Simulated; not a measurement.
V₂NTe₂:
```
CELL_PARAMETERS angstrom
      3.25913     0.00000     0.00000
     -1.62956     2.82249     0.00000
      0.00000     0.00000    38.00000
ATOMIC_POSITIONS crystal
  Te 0.33333 0.66667 0.42277
  V  0.66667 0.33333 0.47569
  N  0.00000 0.00000 0.50000
  V  0.33333 0.66667 0.52431
  Te 0.66667 0.33333 0.57723
```
Free-standing layer in the xy plane with vacuum along z and no interaction between images.

Relaxed with PBE. Special points in fractions of this cell's reciprocal vectors: Γ (0.000, 0.000, 0.000); M (0.500, 0.000, 0.000); K (0.333, 0.333, 0.000).

Q: List the band energies nearest the Fermi level at these points for DFT-PBE with spin–orbit coupling with PAW potentials.

A: In eV from the Fermi level; about four levels below and three above (degenerate sets whole), none deeper than 8.9 eV; points with the same levels are listed once.

| k | below | above |
|---|---|---|
| Γ | -0.20 -0.20 -0.10 -0.10 | 0.36 0.36 1.02 1.02 |
| M | -0.92 -0.92 -0.80 -0.80 | 0.37 0.37 0.50 0.50 |
| K | -0.36 -0.36 -0.35 -0.35 | 0.98 0.98 1.14 1.14 |

Space group P-3m1 (M2XT2 MXene (fcc sites)-type). The layer was typed in or built on a layer type; whether it exists free-standing was not checked. Symmetry was held in the PBE relaxation; whether a distortion lowers the energy is not shown. The workflow began spin-polarised and lost its moments.

Potentials: the later of the program's two PAW sets.
